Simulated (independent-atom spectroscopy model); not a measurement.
CrAuS₂: photoelectron survey

Material: CrAuS₂, density 6.925 g/cm³ (from a cell in the Crystallography Open Database). Simulated without chemical shifts from Dirac-Slater cross sections, dipole angular factors and TPP-2M paths; analyser transmission is flat. The TPP-2M gap parameter is set to 0, which shortens the paths if the solid is an insulator. At this photon energy non-dipole terms are ignored and TPP-2M is extrapolated. Listed are full shells bound by more than 14 eV, with kinetic energy above 150 eV and area above 1 % of the strongest (a doublet is listed only if both partners pass the cuts on binding and kinetic energy, and then whole if its stronger partner passes 1 %); Auger lines and the 2s levels of N, O and F are left out, and shallow levels are bands in real solids.

Conditions: photon energy 9251.7 eV, 54.7° between source and analyser.

```
binding energy (eV)  assignment  relative intensity
               57.2    Au 5p3/2                 5.2
               74.1       Cr 3s                 1.6
               74.2    Au 5p1/2                 3.3
               83.9    Au 4f7/2                 1.9
               87.6    Au 4f5/2                 1.5
              107.2       Au 5s                 3.3
              230.9        S 2s                 5.0
              335.1    Au 4d5/2                19.0
              353.2    Au 4d3/2                14.6
              546.3    Au 4p3/2                29.5
              574.1    Cr 2p3/2                 3.6
              583.8    Cr 2p1/2                 2.0
              642.7    Au 4p1/2                17.4
              696.0       Cr 2s                10.9
              762.1       Au 4s                15.1
             2206.0    Au 3d5/2                77.2
             2291.0    Au 3d3/2                58.5
             2472.0        S 1s                58.0
             2743.0    Au 3p3/2               100.0
             3148.0    Au 3p1/2                54.4
             3425.0       Au 3s                40.3
             5989.0       Cr 1s                68.8
```

Q: How do the shares of the listed intensity compare with the atomic fractions?

A: Au: 74.6 % of the intensity, 25.0 % of the atoms; Cr: 14.7 % of the intensity, 25.0 % of the atoms; S: 10.7 % of the intensity, 50.0 % of the atoms. Subshell cross sections and mean free paths differ from peak to peak.
